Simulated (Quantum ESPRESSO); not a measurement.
```xyz
6
Lattice="4.0550 0.0000 0.0000 0.0000 4.0550 0.0000 0.0000 0.0000 7.3639" Properties=species:S:1:pos:R:3 pbc="T T T"
Sn     0.0000     2.0275     5.8645
Sn     2.0275     0.0000     1.4994
Cl     2.0275     0.0000     4.7912
Cl     0.0000     2.0275     2.5727
F      2.0275     2.0275     0.0000
F      0.0000     0.0000     0.0000
```
The geometry is a computed Materials Project entry, not a measured one. It is SnClF in P4/nmm; whether this form has been observed was not checked. Stability against distortions was not tested.

A lattice sum over point charges, one formal value an element (Sn +2, Cl -1, F -1), with no Sternheimer factor, costs far less than a self-consistent run. Taken along the main axis of each site's self-consistent tensor, it gives:

| site | V along that axis, point charges (a.u.) |
|---|---|
| Sn (atoms 1, 2) | -0.002 |
| Cl (atoms 3, 4) | -0.011 |
| F (atoms 5, 6) | 0.013 |

Question: How do the values of PBE PAW (JTH datasets; density from pw.x of a modified build of Quantum ESPRESSO, gradients reconstructed from it by a script) compare?

Answer: 
```json
[
 {"site": "Sn", "Vzz, PAW (a.u.)": "0.215", "PAW over point charges": "–"},
 {"site": "Cl", "Vzz, PAW (a.u.)": "-0.398", "PAW over point charges": "37"},
 {"site": "F", "Vzz, PAW (a.u.)": "0.068", "PAW over point charges": "5.3"}
]
```
  Cores are frozen. Against all-electron runs on small test molecules, this scheme's |Vzz| missed by −3 to −9 % on Cl, −6 to +4 % (−29 % in KF) on F. Sn had no test against all-electron runs. Spin–orbit coupling is left out, a limit on Sn.
